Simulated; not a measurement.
Rb2NiF4 in space group I4/mmm (No. 139; Rb on 4e, Ni on 2a, F on 4c, F on 4e) under volume change, DFT-r²SCAN with PAW potentials, shape and atoms relaxed at each volume.

```
V (Å³/atom)  E − E(relaxed) (meV/atom)  P (GPa)  gap on the k-mesh (eV)
-----------  -------------------------  -------  ----------------------
15.269                            10.5     3.71                    3.41
15.756                             2.4     1.65                    3.36
16.244                             0.0     0.00                    3.31
16.731                             2.0    -1.29                    3.27
17.218                             7.4    -2.20                    3.24
```

What does a third-order Birch–Murnaghan fit give for V₀, B₀ and B′?

V₀ = 16.24 Å³/atom, B₀ = 47.7 GPa, B′ = 7.6.

How does the gap respond to pressure near equilibrium?

dE_g/d ln V ≈ -1.4 eV, so dE_g/dP = −(dE_g/d ln V)/B₀ ≈ 30 meV/GPa (for the gap sampled on this mesh).

The first step of the workflow began from a Materials Project structure, measured or hypothetical; the Crystallography Open Database copy checked does not list it. Whether it is the stable phase at ambient conditions was not checked. The r²SCAN relaxation kept the symmetry of its start, as lowered by the spin order; whether a distortion lowers the energy is not shown. Magnetic state: antiferromagnetic, chosen from 5 collinear starts compared on coarse meshes (ties went to the first, and starts can fall back to one state), not a proven ground state. Other orbital occupations within this spin state were not tried. No Hubbard U is applied. Scalar-relativistic: spin–orbit coupling is off unless named, which matters more the heavier the elements.

Potentials: the later of the program's two PAW sets.
